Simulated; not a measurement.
## How far is this BC₇ from the hull?

Level of theory: DFT PBE, scalar-relativistic, plane waves, PAW. All cells share a 420 eV cutoff and Γ-centred k meshes spaced about 0.3 Å⁻¹ or finer (0.25 for metals, 2π included). No spin polarisation.

Energies over the elements count from the elements' standard structures at the same level, with no fitted energy shifts.

These are static total energies at zero pressure. Weakly bound directions are ill-defined at this level, which has no dispersion term (BC7 P6/mmm). The reference form of C is held partly by dispersion forces, which this level lacks.

The competitors are the elements and 3 reference phases of this chemical system (from databases or known types: B13C2, B4C, B6C), relaxed at the same level; other known phases may be missing.

The candidate was reached from: a cell proposed by chemical analogy.

```cif
data_structure
_symmetry_space_group_name_H-M 'P6/mmm'
_symmetry_Int_Tables_number 191
_cell_length_a 5.0465
_cell_length_b 5.0465
_cell_length_c 8.6307
_cell_angle_alpha 90.000
_cell_angle_beta 90.000
_cell_angle_gamma 120.000
_cell_volume 190.35
loop_
_atom_site_label
_atom_site_type_symbol
_atom_site_symmetry_multiplicity
_atom_site_Wyckoff_symbol
_atom_site_fract_x
_atom_site_fract_y
_atom_site_fract_z
_atom_site_occupancy
B1 B 2 c 0.33333 0.66667 0.00000 1
C1 C 6 m 0.83335 0.16665 0.50000 1
C2 C 2 d 0.33333 0.66667 0.50000 1
C3 C 6 l 0.84045 0.68089 0.00000 1
```

**Question.** Where does it stand against these competitors?

**Answer.** Not stable. Its formation energy is 0.131 eV/atom. The lowest competing mixture at this composition is this:

```json
{"phase": "C", "space group": "-", "source": "element", "share of atoms": "0.8438", "ΔE_f (eV/atom)": "-0.0002"}
{"phase": "B4C", "space group": "Cm (No. 8)", "source": "Materials Project", "share of atoms": "0.1562", "ΔE_f (eV/atom)": "-0.100"}
```

The lowest database cell of C (-0.0002) lies slightly below the reference, hence the non-zero entry.

The mixture lies at -0.016 eV/atom, and the candidate lies 147 meV/atom above it. The candidate matches no cell in the subsets of the Crystallography Open Database and the Materials Project at hand. It is metastable at best. Phonons aren't part of this comparison. It holds C–C nets (shortest 1.39 Å).
